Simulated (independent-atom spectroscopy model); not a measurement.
Simulated microprobe data: single-scattering Monte Carlo (8000 tracks, Dirac elastic cross sections, Joy-Luo stopping), k-ratios against notional pure-element standards, absorption on the way out, no fluorescence or Coster-Kronig feeding. H to Be give no line.

**Question.** At 20 keV and take-off angle 52.5° a compound of density 5.587 g/cm³ gives the k-ratios Er Lα 0.519, Cd Lα 0.157, S Kα 0.165. It holds only these elements. What is its simplest formula?

**Answer.** The composition follows by iterating the matrix correction: Er₂CdS₄, with mass fractions Er 58.2 %, Cd 19.5 %, S 22.3 %. The matrix corrections, mass fraction over k-ratio, are Er 1.12, Cd 1.24, S 1.35; the escaping fractions of the generated X-rays are Er 0.95, Cd 0.70, S 0.56.

Run: 0.83 s of CPU time on 1 thread of Intel(R) Xeon(R) Processor @ 2.60GHz (shared host), peak memory 0.87 GiB. The time includes the standards where they had not yet been cached.
